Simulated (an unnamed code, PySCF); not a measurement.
### Question
Name substances whose values fall in all of these windows: highest occupied level -16 to -10 eV (PBE/def2-TZVPD, PySCF); vertical ionisation energy (to the doublet) 13 to 19 eV (CCSD(T)/CBS(def2-TZVPPD,def2-QZVPPD), the unnamed code); orbital gap 2.9 to 4.2 eV (PBE/def2-TZVPD, PySCF).

### Answer
One answer among several that fit: 

| substance | highest occupied level | vertical ionisation energy (to the doublet) | orbital gap | conditions |
|---|---|---|---|---|
| BrSn+ (SMILES [Br][Sn+]) | -13.24 eV | 16.77 eV | 3.62 eV | gas phase, geometry B3LYP-D3(BJ)/def2-TZVP; geometry B3LYP-D3(BJ)/def2-TZVP (unnamed code). Frozen core, no spin-orbit coupling |
| BrPb+ (SMILES [Br][Pb+]) | -12.77 eV | 16.16 eV | 3.35 eV | gas phase, geometry B3LYP-D3(BJ)/def2-TZVP; geometry B3LYP-D3(BJ)/def2-TZVP (unnamed code). Frozen core, no spin-orbit coupling |
| ClPb+ (SMILES [Cl][Pb+]) | -13.37 eV | 17 eV | 3.78 eV | gas phase, geometry B3LYP-D3(BJ)/def2-TZVP; geometry B3LYP-D3(BJ)/def2-TZVP (unnamed code). Frozen core, no spin-orbit coupling |
| ISn+ (SMILES [Sn+][I]) | -12.38 eV | 15.61 eV | 3.03 eV | gas phase, geometry B3LYP-D3(BJ)/def2-TZVP; geometry B3LYP-D3(BJ)/def2-TZVP (unnamed code). Frozen core, no spin-orbit coupling |
| IPb+ (SMILES [I][Pb+]) | -12.05 eV | 15.11 eV | 2.91 eV | gas phase, geometry r2SCAN-D4/def2-TZVP; geometry B3LYP-D3(BJ)/def2-TZVP (unnamed code). Frozen core, no spin-orbit coupling |

Stability and synthesis are not judged here.
